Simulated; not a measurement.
Input:

Relaxed Sn (beta-Sn type, space group I4_1/amd):

```xyz
2
Lattice="-2.9166 2.9166 1.5790 2.9166 -2.9166 1.5790 2.9166 2.9166 -1.5790" Properties=species:S:1:pos:R:3 pbc="T T T"
Sn     0.0000     2.9166     0.7895
Sn     0.0000     0.0000     0.0000
```

In this cell atom 1 (Sn, nearest neighbour Sn at 3.022 Å; its periodic images, 3.158 Å or more away, move with it) is moved by s along Cartesian x, unit vector (1.000, 0.000, 0.000); all other atoms and the cell stay fixed.

Method: PBEsol (plane waves to 420 eV, PAW, scalar-relativistic). k mesh 13×13×13 (Γ-centred), Fermi-Dirac smearing 0.05 eV. The energy includes the smearing's −TS. With partly filled bands, energies and forces of such displacements shift with the k mesh and the smearing. Sn was relaxed with its symmetry unable to fall. The PAW data are the program's earlier set. ΔE is measured from the undisplaced structure.

The scan covers s from -0.300 to 0.300 Å in 11 points.

### Question
Is this a single well or a double well?

### Answer
A single well with its minimum at or next to zero displacement.

### Question
Is the energy the same for equal positive and negative displacements?

### Answer
Even: the same for both signs. With its periodic images moving along, the atom's site symmetry in this cell is -4m2.

### Question
What force acts on the atom along the line at s = -0.300 Å?

### Answer
1.41 eV/Å.

### Question
What is the force constant k = d²E/ds² of this move at s = 0?

### Answer
3.86 eV/Å².

(For displaced atoms, the force is minus the slope of the energy, and its curvature is a force constant, which sets phonon frequencies.)
